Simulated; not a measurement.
LaPd$_{3}$ (Cu3Au type, Pm-3m) at seven volumes, DFT-PBE with PAW potentials, scaled uniformly. One row is withheld.

```csv
V (Å³/atom),P (GPa)
17.225,13.01
17.793,7.88
18.361,3.59
18.929,0.00
19.497,-3.00
20.065,-5.49
20.632,?
```

Question: Fit the shown pressures and predict the withheld one.

Answer: P = (3/2)B₀(x^(7/2) − x^(5/2))[1 + (3/4)(B′ − 4)(x − 1)] with x = (V₀/V)^(2/3). Least squares on the six rows gives V₀ = 18.930 Å³/atom, B₀ = 109 GPa, B′ = 4.97. At V = 20.632, x = 0.9442 and P = -7.58 GPa. The run itself gave -7.58 GPa.

The workflow started from an entry of the Crystallography Open Database (COD). Whether it is the stable phase at ambient conditions was not checked. The cell was relaxed with PBE under the symmetry of its start; its stability against distortions is not shown here. The run is not spin-polarised. Scalar-relativistic: spin–orbit coupling is off unless named, which matters more the heavier the elements.

Potentials: the later of the program's two PAW sets.
